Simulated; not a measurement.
SrP₂H₄O₆: 17O NMR of the central transition

Cell: a computed structure from the Materials Project (it need not be an observed phase), atoms as given.

Space group P-1 (No. 2); a = 5.8775, b = 7.2476, c = 8.2492 Å, α = 98.02°, β = 104.28°, γ = 106.40°.

```csv
site,Wyckoff,site symmetry,x,y,z
Sr,2i,1,0.3374,0.7139,0.5431
H3,2i,1,0.0557,0.9408,0.2922
H4,2i,1,0.2296,0.9558,0.0538
H5,2i,1,0.1567,0.3936,0.0755
H6,2i,1,0.4092,0.2819,0.9001
P11,2i,1,0.0484,0.2687,0.1719
P12,2i,1,0.3245,0.2423,0.7193
O15,2i,1,0.2228,0.8554,0.9547
O16,2i,1,0.0271,0.1852,0.6754
O17,2i,1,0.0113,0.3897,0.3225
O18,2i,1,0.4216,0.4279,0.6573
O19,2i,1,0.2026,0.1326,0.2165
O20,2i,1,0.5989,0.9263,0.3541
```

One atom of each set is listed.

Computed with an electronic-structure code: DFT, r2SCAN, plane waves and PAW, scalar-relativistic, 500 eV cutoff, Γ-centred 4×4×3 k-points, Fermi–Dirac smearing 0.02 eV.

17O has I = 5/2 and Q = -25.58 mb (Pyykkö 2018); at 9.4 T its Larmor frequency is ν₀ = 54.3 MHz. Only the quadrupole interaction is simulated: positions count from each site's isotropic chemical shift, and shift anisotropy, dipolar and J coupling are left out.

Q: Simulate the second-order pattern (static powder, Gaussian broadening 3 kHz) of site O15 (1 H at 1.00 Å, 1 P at 1.60 Å, angle 116°).

A: The calculation gives C_Q = -7.57 MHz and η = 0.75, so ν_Q = 1.13 MHz and the centre of gravity lies at -139 ppm (-7.52 kHz).

offset (kHz), height and a bar:
```
   -40.58          0 
   -38.97          2 #
   -37.36         13 ####
   -35.75         28 ########
   -34.14         34 ##########
   -32.53         36 ###########
   -30.92         37 ###########
   -29.31         38 ###########
   -27.71         39 ############
   -26.10         40 ############
   -24.49         42 ############
   -22.88         43 #############
   -21.27         45 #############
   -19.66         47 ##############
   -18.05         49 ###############
   -16.44         52 ###############
   -14.83         55 ################
   -13.22         58 #################
   -11.61         62 ###################
   -10.00         68 ####################
    -8.39         76 #######################
    -6.78         90 ###########################
    -5.17        100 ##############################
    -3.56         95 ############################
    -1.95         87 ##########################
    -0.34         86 ##########################
     1.27         88 ###########################
     2.87         94 ############################
     4.48         96 #############################
     6.09         78 #######################
     7.70         53 ################
     9.31         41 ############
    10.92         37 ###########
    12.53         35 ##########
    14.14         33 ##########
    15.75         31 #########
    17.36         24 #######
    18.97         11 ###
    20.58          2 #
    22.19          0
```

The largest force is 0.7 eV/Å, so the atoms aren't at the calculated equilibrium and relaxing them would move these values.

Hardware: 1 thread of AMD EPYC 9R45 (Zen 5) (x86_64; 90 cores open to the job, memory cap 2.5 GiB, no GPU), a shared host with a load of 0.5 a core. Wall time 58 s, CPU time 58 s, peak memory 1.6 GiB.
